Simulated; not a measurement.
**MoP (WC type, space group P-6m2), scan of one atom of the cell**

MoP (WC type, space group P-6m2)

```yaml
crystal:
  lattice:
    - [3.20627, 0.00000, 0.00000]
    - [-1.60314, 2.77671, 0.00000]
    - [0.00000, 0.00000, 3.17380]
  atoms:
    - { symbol: Mo, position: [0.00000, 0.00000, 0.00000] }
    - { symbol: P, position: [0.66667, 0.33333, 0.50000] }
```

In each cell atom 1 (Mo, nearest neighbour P at 2.438 Å; its periodic images, 3.2 Å or more away, move with it) moves by s·(1.000, 0.000, 0.000) (along Cartesian x), the rest being held.

Calculation: PBEsol (plane waves to 420 eV, PAW, scalar-relativistic). k mesh 13×13×12 (Γ-centred), Fermi-Dirac smearing 0.05 eV. Energies are smeared free energies. Compression counts positive. With partly filled bands, energies and forces of such displacements shift with the k mesh and the smearing. F∥ is the force on the atom along that direction. F⊥ is the part of the force across the line. MoP is run without spin polarisation. MoP was relaxed with its symmetry unable to fall. ΔE is measured from the undisplaced structure.

```
s (Å)   ΔE (meV/cell)  P (GPa)  |F⊥| (eV/Å)  F∥ (eV/Å)
------  -------------  -------  -----------  ---------
-0.240            416      5.2        0.576      3.426
-0.192            267      3.3        0.370      2.769
-0.144            150      1.9        0.206      2.089
-0.096             67      0.8        0.089      1.393
-0.048             17      0.2        0.022      0.691
0.000               0      0.0        0.000      0.000
0.048              17      0.2        0.022     -0.691
0.096              67      0.8        0.089     -1.393
0.144             150      1.9        0.206     -2.089
0.192             267      3.3        0.370     -2.769
0.240             416      5.2        0.576     -3.426
```

Read from the data:

- Energy at s = 0.240 Å: 416 meV/cell
- Force along the line at s = -0.240 Å: 3.43 eV/Å
- Symmetry of the curve: even: the same for both signs
- Shape of the curve: a single well with its minimum at or next to zero displacement
- Force constant k = d²E/ds² at s = 0 (finite differences): 14.4 eV/Å²
- Harmonic estimate at the end of the scan: ½ks² = 414 meV/cell against the computed 416 meV/cell, so the well is close to harmonic there

(For displaced atoms, the force is minus the slope of the energy, and its curvature is a force constant, which sets phonon frequencies.)
